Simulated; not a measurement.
A generated cell, in the space group of a known form (sites not compared), of Rb$_{2}$NaCrF$_{6}$: Fm-3m (No. 225), cF40; a = 8.393 Å, b = 8.393 Å, c = 8.393 Å, α = 90.00°, β = 90.00°, γ = 90.00°; Rb 8c (0.250, 0.250, 0.250); Na 4b (0.500, 0.500, 0.500); Cr 4a (0.000, 0.000, 0.000); F 24e (0.000, 0.000, 0.229). Method: r2SCAN (plane waves to 500 eV, PAW, scalar-relativistic). Element references, the lowest calculated here: Cr (Im-3m, antiferromagnetic), Rb (C2/m, a slightly distorted body-centred tetragonal cell, not the ambient form), Na (P6₃/mmc, not the ambient form), F (R-3m, a generated molecular cell); gases are represented by their molecular solids.

Total energies (eV/atom, σ → 0; comparable only within this code, potentials and settings):

| phase | E (eV/atom) |
|---|---|
| Rb2NaCrF6 (Fm-3m) | -1630.017 |
| Cr (Im-3m) | -3382.714 |
| Rb (C2/m) | -3277.996 |
| Na (P6₃/mmc) | -1488.615 |
| F (R-3m) | -806.898 |

Problem. What is the formation energy of this Fm-3m form of Rb2NaCrF6 from the elements?

Solution. E_f = -1630.017 − [2 × (-3277.996) + 1 × (-1488.615) + 1 × (-3382.714) + 6 × (-806.898)] / 10 = -3.15 eV/atom (-31.5 eV per formula unit).

A lower structure of this composition may exist.

Static energies, no anion corrections, no zero-point energy. Values are rounded to 0.01 eV/atom. Not shown to be the ambient phase of their composition (a lower form may be missing, and a cell relaxed within its start's symmetry can be a saddle point): Rb2NaCrF6 (Fm-3m). Spin state reached: ferromagnetic (net 0.30 μB/atom); other spin orders were not run from this start. The d or f electrons are treated with no Hubbard U.
